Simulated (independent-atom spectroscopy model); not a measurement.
Simulated: specular X-ray reflectivity by Parratt recursion with Névot-Croce roughness and Henke factors; no beam divergence or background; θ is the grazing angle of incidence, not 2θ. Photon energy 8047.8 eV (λ = 1.5406 Å).

Q: A film of SrTiO₃ lies on Si (density 2.33 g/cm³, roughness 0.66 nm). What thickness, density and surface roughness give this curve?

(θ (°), log₁₀ R): (0.100, -0.01), (0.150, -0.02), (0.200, -0.04), (0.250, -0.07), (0.300, -0.21), (0.350, -0.76), (0.400, -1.93), (0.450, -1.49), (0.500, -1.67), (0.550, -2.36), (0.600, -2.89), (0.650, -2.43), (0.700, -2.47), (0.750, -2.91), (0.800, -3.84), (0.850, -3.38), (0.900, -3.15), (0.950, -3.32), (1.000, -3.95), (1.050, -4.69), (1.100, -3.96), (1.150, -3.84), (1.200, -4.11), (1.250, -4.93), (1.300, -5.25), (1.350, -4.57), (1.400, -4.52), (1.450, -4.87), (1.500, -5.95), (1.550, -5.77), (1.600, -5.20), (1.650, -5.21), (1.700, -5.62), (1.750, -6.95), (1.800, -6.30), (1.850, -5.85), (1.900, -5.91), (1.950, -6.36), (2.000, -7.50), (2.050, -6.85), (2.100, -6.53), (2.150, -6.63), (2.200, -7.08), (2.250, -7.83), (2.300, -7.43), (2.350, -7.22), (2.400, -7.36), (2.450, -7.78), (2.500, -8.26), (2.550, -8.05), (2.600, -7.94), (2.650, -8.10), (2.700, -8.47), (2.750, -8.79), (2.800, -8.71), (2.850, -8.68), (2.900, -8.85)

A: The curve was made with thickness 17.8 nm, density 4.87 g/cm³ and roughness 0.85 nm. In a fit the fringe spacing fixes the thickness, the fringe contrast, and the critical angle where the film's is the higher one, the density, and the decay at high angle the roughness. Three successive clear minima on this grid, from 2.25° to 2.75°, give λ/(2Δsin θ) ≈ 18 nm without a refraction correction.
